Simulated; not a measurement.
TaNi$_{3}$:
```
CELL_PARAMETERS angstrom
     -1.79453     1.79453     3.69604
      1.79453    -1.79453     3.69604
      1.79453     1.79453    -3.69604
ATOMIC_POSITIONS crystal
  Ta 0.00000 0.00000 0.00000
  Ni 0.50000 0.50000 0.00000
  Ni 0.75000 0.25000 0.50000
  Ni 0.25000 0.75000 0.50000
```

Relaxed with PBEsol. Special points in fractions of this cell's reciprocal vectors: Γ (0.000, 0.000, 0.000); X (0.000, 0.000, 0.500); P (0.250, 0.250, 0.250); N (0.000, 0.500, 0.000); M (0.500, 0.500, -0.500); S (0.309, 0.691, -0.309); S0 (-0.309, 0.309, 0.309); R (-0.118, 0.118, 0.500); G (0.500, 0.500, -0.118).

List the band energies nearest the Fermi level at these points for PBEsol (plane waves, PAW).

In eV from the Fermi level; about four levels below and three above (degenerate sets whole), none deeper than 8.9 eV; points with the same levels are listed once.

| k | below | above |
|---|---|---|
| Γ | -1.53 -1.28 -0.91 -0.31 | 1.15 1.16 1.36 1.36 |
| X | -1.31 -1.20 -0.73 -0.33 | 0.20 0.94 1.05 |
| P | -1.61 -1.61 -1.60 -0.96 | 0.85 0.85 1.15 1.15 |
| N | -1.41 -0.96 -0.78 -0.47 | 0.31 1.99 2.46 |
| M | -0.95 -0.95 -0.83 -0.78 -0.31 | 1.74 2.59 2.66 2.66 |
| S | -1.34 -1.00 -0.79 -0.50 | 0.63 2.29 2.60 |
| R | -1.10 -1.09 -0.77 -0.55 | 0.98 1.63 1.85 |

Space group I4/mmm. The first step of the workflow began from a Materials Project structure, measured or hypothetical; the Crystallography Open Database files this formula in space group No. 139, but the cells were not matched. Its standing as an ambient phase is unchecked. The PBEsol relaxation kept the symmetry of its start; whether a distortion lowers the energy is not shown. The run is not spin-polarised. Spin–orbit coupling is left out wherever it is not named.

Potentials: the later of the program's two PAW sets.
